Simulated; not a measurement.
Data:

CdAs$_{2}$:
```xyz
6
Lattice="-4.0701 4.0701 2.3786 4.0701 -4.0701 2.3786 4.0701 4.0701 -2.3786" Properties=species:S:1:pos:R:3 pbc="T T T"
Cd     0.0000     4.0701     1.1893
Cd     0.0000     0.0000     0.0000
As     3.5660     2.0350     0.5946
As     2.0350     3.5660    -0.5946
As     0.5041     2.0350     2.9732
As     2.0350     0.5041     1.7839
```

This is the PBE-relaxed structure.

Question: All from the unnamed program at the PBE level (PAW), unless another level is named. Predict the smallest direct gap on the standard path.

Answer: 0.79 eV.

Question: Next, the band gap?

Answer: 0.12 eV (indirect).

Question: And the formation energy from the elements (no fitted shifts)?

Answer: -0.089 eV/atom.

Question: Next, the valence-band maximum?

Answer: at M.

Question: And the conduction-band minimum?

Answer: on the Γ–Z line, 98 % of the way from Γ (2 equivalent valleys).

Space group I4_122. The workflow started from a Materials Project entry (that database holds measured and hypothetical structures alike); the Crystallography Open Database copy checked does not list it. Its standing as an ambient phase is unchecked. The cell was relaxed with PBE under the symmetry of its start; its stability against distortions is not shown here. The references are the lowest solids computed at this level, not always the standard phases. Scalar-relativistic: spin–orbit coupling is off unless named, which matters more the heavier the elements.

Potentials: the earlier of the program's two PAW sets.
